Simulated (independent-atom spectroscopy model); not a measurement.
k-ratios are calculated against notional pure-element standards by Monte Carlo with 8000 tracks; absorption is included, secondary fluorescence is not, and H to Be give no line.

**Question.** At 20 keV and take-off angle 40° a compound of density 6.198 g/cm³ gives the k-ratios Fe Kα 0.337, As Lα 0.281, S Kα 0.143. It holds only these elements. What is its simplest formula?

**Answer.** The composition follows by iterating the matrix correction: FeAsS, with mass fractions Fe 34.3 %, As 46.0 %, S 19.7 %. The matrix corrections, mass fraction over k-ratio, are Fe 1.02, As 1.64, S 1.38; the escaping fractions of the generated X-rays are Fe 0.96, As 0.40, S 0.59.

Run: 1.0 s of CPU time on 1 thread of Intel(R) Xeon(R) Processor @ 2.60GHz (shared host), peak memory 0.87 GiB. The time includes the standards where they had not yet been cached.
